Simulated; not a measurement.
C3H:
```
C3H
1.0
    2.52874     0.00000     0.00000
   -1.26437     2.18995     0.00000
    0.00000     0.00000    40.00000
C H
6 2
Direct
  0.00000   0.00000   0.44256
  0.33333   0.66667   0.45475
  0.33333   0.66667   0.49358
  0.66667   0.33333   0.50642
  0.66667   0.33333   0.54525
  0.00000   0.00000   0.55744
  0.00000   0.00000   0.41484
  0.00000   0.00000   0.58516
```
The layer is periodic in x and y and isolated along z.

Relaxed with PBE. Special points in fractions of this cell's reciprocal vectors: Γ (0.000, 0.000, 0.000); M (0.500, 0.000, 0.000); K (0.333, 0.333, 0.000).

Question: List the band energies nearest the valence-band maximum at these points for PBE in a plane-wave PAW code.

Answer: In eV from the valence-band maximum; about four levels below and at most three above (degenerate sets whole), none deeper than 8.9 eV; … stands for higher levels left out, which here lie above the vacuum level; points with the same levels are listed once.

```csv
k,below,above
Γ,-1.09 -1.09 0.00 0.00,2.88 3.19 …
M,-4.96 -4.24 -2.98 -2.89,…
K,-5.34 -4.76 -4.76 -4.45,…
```

Space group P-3m1 (diamond (111) sheet of 3 bilayers). The layer was typed in or built on a layer type; whether it exists free-standing was not checked. The cell was relaxed with PBE under the symmetry of its start; its stability against distortions is not shown here.

Potentials: the later of the program's two PAW sets.
